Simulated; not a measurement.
Q: La3In (Cu3Au type, space group No. 221) is relaxed with PBE in a plane-wave PAW code. What lattice parameters of the conventional cell result?

A: a = 5.078 Å.

Space group Pm-3m (Cu3Au type). The workflow started from a Materials Project entry (that database holds measured and hypothetical structures alike); the Crystallography Open Database files this formula in space group No. 221, but the cells were not matched. Whether it is the stable phase at ambient conditions was not checked. Symmetry was held in the PBE relaxation; of distortions, only those at the zone centre were tested. Spin–orbit coupling is left out wherever it is not named.

Potentials: the later of the program's two PAW sets.
